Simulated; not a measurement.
NbIr:
```cif
data_IrNb
_chemical_formula_sum 'Ir1 Nb1'
_space_group_name_H-M_alt 'P4/mmm'
_space_group_IT_number 123
_space_group_name_Hall '-P 4 2'
_cell_length_a 2.84021
_cell_length_b 2.84021
_cell_length_c 3.85722
_cell_angle_alpha 90.000
_cell_angle_beta 90.000
_cell_angle_gamma 90.000
loop_
_atom_site_label
_atom_site_type_symbol
_atom_site_symmetry_multiplicity
_atom_site_Wyckoff_symbol
_atom_site_fract_x
_atom_site_fract_y
_atom_site_fract_z
_atom_site_occupancy
Ir1 Ir 1 a 0.00000 0.00000 0.00000 1
Nb1 Nb 1 d 0.50000 0.50000 0.50000 1
```

Relaxed at zero pressure with PBEsol (plane waves, PAW).

Q: The volume is lowered by 3 % and shape and atoms relax at that volume. What pressure results, and how do the axes share the change?

A: 9.2 GPa; a -1.1 %, b -1.1 %, c -0.9 %; the energy rises by 13 meV/atom.

Q: Give the new structure.

A: 
Space group P4/mmm (No. 123); a = b = 2.8094 Å, c = 3.8241 Å, α = β = γ = 90.00°

```tsv
atom	site	symmetry	x	y	z
Ir	1a	4/mmm	0.0000	0.0000	0.0000
Nb	1d	4/mmm	0.5000	0.5000	0.5000
```

The phase is kept; no other phase was compared at this pressure.

The workflow started from an entry of the Crystallography Open Database (COD). Its standing as an ambient phase is unchecked. The PBEsol relaxation kept the symmetry of its start; its stability against distortions is not shown here. No spin polarisation was allowed. Axis ratios of metals converge slowly with the k-mesh, so a and c are less sure than the volume. Scalar-relativistic: spin–orbit coupling is off unless named, which matters more the heavier the elements.

Potentials: the later of the program's two PAW sets.
